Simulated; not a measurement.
Level of theory: DFT PBE, scalar-relativistic, plane waves, PAW. All cells share a 420 eV cutoff and Γ-centred k meshes spaced at most about 0.3 Å⁻¹ (about 0.25 or finer for metals, 2π included). No spin polarisation.

All energies are static (0 K, no zero-point motion).

Two forms of AlSn4 were relaxed alike.

A.

Space group Im-3m (No. 229). a = 6.616 Å, b = 6.616 Å, c = 6.616 Å, α = 90.00°, β = 90.00°, γ = 90.00°
```
atom  site  symmetry       x       y       z
  Al    2a      m-3m  0.0000  0.0000  0.0000
  Sn    8c      .-3m  0.2500  0.2500  0.7500
```

B.

Space group Pm-3m (No. 221). a = 5.326 Å, b = 5.326 Å, c = 5.326 Å, α = 90.00°, β = 90.00°, γ = 90.00°
| atom | site | symmetry | x | y | z |
| --- | --- | --- | --- | --- | --- |
| Al | 1b | m-3m | 0.5000 | 0.5000 | 0.5000 |
| Sn | 3c | 4/mm.m | 0.0000 | 0.5000 | 0.5000 |
| Sn | 1a | m-3m | 0.0000 | 0.0000 | 0.0000 |

**Question.** Which would you expect to be lower, and how large is the difference?

**Answer.** A is lower, by 204 meV/atom. A has space group Im-3m (No. 229), 29.0 Å³/atom and no gap on its mesh; B has space group Pm-3m (No. 221), 30.2 Å³/atom and no gap. Counting all near atoms (those within 1.25 times the shortest distance at each site; a plus sign parts nearer from farther groups; a slash parts the counts of unlike sites), A has Al 8, Sn 2+6 and B has Al 6, Sn 2/12+8. The denser one is the lower, and pressure would at first widen the difference. Even the lower one lies +0.18 eV/atom against the reference forms of the elements (uncorrected), so neither is stable at this level. In A, Al has 8 Sn at 2.86 Å; Sn is surrounded by 2 Al at 2.86 Å and 6 Sn at 3.31 Å. In B, Al has 6 Sn at 2.66 Å; Sn on a site of symmetry 4/mmm is surrounded by 2 Al at 2.66 Å and 12 Sn at 3.77 Å; Sn on a site of symmetry m-3m is surrounded by 12 Sn at 3.77 Å. Both come from invented guesses. The lowest form computed isn't among them: it has space group Cmmm (No. 65), 27.8 Å³/atom and lies 34 meV/atom below the best shown.

Cells relaxed within their symmetry can be saddle points. Some types were kept out of the candidates beforehand, so the set may lack a known form.
